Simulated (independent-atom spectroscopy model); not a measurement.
## Angle-resolved photoemission from 1.8 nm Ru on SrTiO₃

Simulated: angle-resolved photoelectron peak ratio of a uniform film on a substrate, with effective attenuation lengths from TPP-2M inelastic mean free paths (nominal band gaps) corrected for elastic scattering by the single-scattering albedo, Dirac-Hartree-Slater cross sections, magic-angle geometry in the dipole approximation. Angles are from the surface normal. Film Ru (11.67 g/cm³) on SrTiO₃ (5.12 g/cm³), photon energy 5414.7 eV, peaks Ru 2p3/2 (film) and Ti 1s (substrate).

Attenuation lengths: 2.51 nm for the film peak in the film, 0.596 nm for the substrate peak in the film and 0.856 nm in the substrate.

The ratio is R = R∞·[1 − exp(−d/(L_f cos θ))]/exp(−d/(L_s cos θ)), with L_f and L_s the first two lengths and R∞ = 10.17 the ratio of the bulk signals, which holds the third.

```
emission angle (°)  film/substrate ratio
                 0                   107
                10                   113
                20                   135
                30                   187
```
